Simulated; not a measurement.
The relaxed structure here is a generated cell of CdAu: the first start was made by placing the elements on the sites of a structure type, and the end was not matched to a known phase here, so it may be hypothetical.

The end point of a relaxation of CdAu. Space group P4₂/mnm (No. 136). These are PBE (plane waves to 420 eV, PAW, scalar-relativistic) values and carry that method's errors.

Space group P4₂/mnm (No. 136); a = b = 8.9281 Å, c = 2.8442 Å, α = β = γ = 90.00°

```json
[
 {"atom": "Au", "site": "4f", "symmetry": "m.2m", "x": "0.3888", "y": "0.3888", "z": "0.0000"},
 {"atom": "Cd", "site": "4g", "symmetry": "m.2m", "x": "0.1971", "y": "0.1971", "z": "0.5000"}
]
```

For CdAu, the volume per atom is 28.34 Å³ and the band gap is zero (metallic). The density of states at the Fermi level is about 0.33 states/eV/atom (0.05 eV Fermi–Dirac broadening, 6×6×16 k-mesh). The shortest distances is Au–Cd 2.81 Å; Au–Au 2.81 Å; Cd–Cd 2.84 Å and the k-mesh is 6×6×16.

Band energies at high-symmetry points (eV from the Fermi level; labels of this space group; no spin-orbit coupling), from −5 eV up to 5.0 eV:

```
point                                                                                                                                                                                       energies
-----  ---------------------------------------------------------------------------------------------------------------------------------------------------------------------------------------------
Γ                                         -4.61 -4.29 -4.29 -3.76 -3.76 -3.70 -3.54 -3.38 -3.25 -2.96 -2.96 -2.87 -2.85 -2.72 -2.69 -2.69 -1.61 -1.61 -1.18 -0.75 2.56 3.16 3.65 3.65 4.37 4.37 4.93
X                                                          -4.00 -4.00 -3.73 -3.73 -3.41 -3.41 -3.32 -3.32 -3.32 -3.32 -2.95 -2.95 -2.86 -2.86 -2.70 -2.70 -0.25 -0.25 0.62 0.62 2.04 2.04 3.78 3.78
M                                    -4.87 -4.87 -4.41 -4.41 -3.82 -3.82 -3.62 -3.62 -3.32 -3.32 -2.96 -2.96 -2.86 -2.86 -2.69 -2.69 -2.04 -2.04 -1.13 -1.13 0.65 0.65 1.98 1.98 4.32 4.32 4.54 4.54
Z      -4.81 -4.81 -4.75 -4.75 -4.46 -4.46 -4.44 -4.44 -4.20 -4.20 -3.83 -3.83 -3.40 -3.40 -3.29 -3.29 -2.60 -2.60 -0.79 -0.79 0.69 0.69 0.71 0.71 0.89 0.89 1.71 1.71 2.89 2.89 4.08 4.08 4.11 4.11
R                  -4.57 -4.57 -4.47 -4.47 -4.35 -4.35 -4.25 -4.25 -3.82 -3.82 -3.42 -3.42 -3.30 -3.30 -2.71 -2.71 -0.65 -0.65 0.39 0.39 0.89 0.89 1.05 1.05 1.92 1.92 2.26 2.26 4.36 4.36 4.60 4.60
A      -4.85 -4.85 -4.81 -4.81 -4.46 -4.46 -4.45 -4.45 -4.19 -4.19 -3.82 -3.82 -3.43 -3.43 -3.30 -3.30 -2.58 -2.58 -0.73 -0.73 0.48 0.48 0.66 0.66 0.80 0.80 2.12 2.12 3.01 3.01 4.22 4.22 4.63 4.63
```

No spin polarisation in the result.

The run could not lower the symmetry of its start; a shaken copy of this end point relaxes with PBE to P4/mbm (No. 127), 0.10 eV/atom lower.
